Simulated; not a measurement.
Here is the system:

CsHgCl₃ (cubic perovskite)

```
CELL_PARAMETERS angstrom
      5.39739     0.00000     0.00000
      0.00000     5.39739     0.00000
      0.00000     0.00000     5.39739
ATOMIC_POSITIONS crystal
  Cs 0.00000 0.00000 0.00000
  Hg 0.50000 0.50000 0.50000
  Cl 0.00000 0.50000 0.50000
  Cl 0.50000 0.00000 0.50000
  Cl 0.50000 0.50000 0.00000
```

E(V) scan at fixed shape, V₀ the volume above. Symmetry pins the atoms to their sites.

Level of theory: PBE (plane waves to 420 eV, PAW, scalar-relativistic). k mesh 9×9×9 (Γ-centred), Fermi-Dirac smearing 0.05 eV. Energies are smeared free energies. Stress and pressure are positive under compression. CsHgCl3 was relaxed with its symmetry unable to fall. Spin-orbit coupling is left out, though Hg is heavy. ΔE is measured from the relaxed starting cell.

The scan covers V/V₀ from 0.900 to 1.100 in 9 points.

Question: What is the fitted pressure derivative B₀′?

Answer: 5.2.

Question: What bulk modulus B₀ follows from a third-order Birch-Murnaghan fit?

Answer: 27.8 GPa.

(Under strain, the slope of the energy per volume gives the stress and its curvature an elastic modulus.)
